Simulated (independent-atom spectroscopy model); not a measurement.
Simulated microprobe data: single-scattering Monte Carlo (8000 tracks, Dirac elastic cross sections, Joy-Luo stopping), k-ratios against notional pure-element standards, absorption on the way out, no fluorescence or Coster-Kronig feeding. H to Be give no line.

Q: At 20 keV and take-off angle 40° a compound of density 7.424 g/cm³ gives the k-ratios Ag Lα 0.185, Bi Mα 0.177, Sb Lα 0.100, Te Lα 0.415. It holds only these elements. What is its simplest formula?

A: The composition follows by iterating the matrix correction: Ag₂BiSbTe₄, with mass fractions Ag 20.4 %, Bi 19.8 %, Sb 11.5 %, Te 48.3 %. The matrix corrections, mass fraction over k-ratio, are Ag 1.10, Bi 1.12, Sb 1.15, Te 1.16; the escaping fractions of the generated X-rays are Ag 0.70, Bi 0.66, Sb 0.72, Te 0.74.

Run: 0.61 s of CPU time on 1 thread of Intel(R) Xeon(R) Processor @ 2.60GHz (shared host), peak memory 0.87 GiB. The time includes the standards where they had not yet been cached.
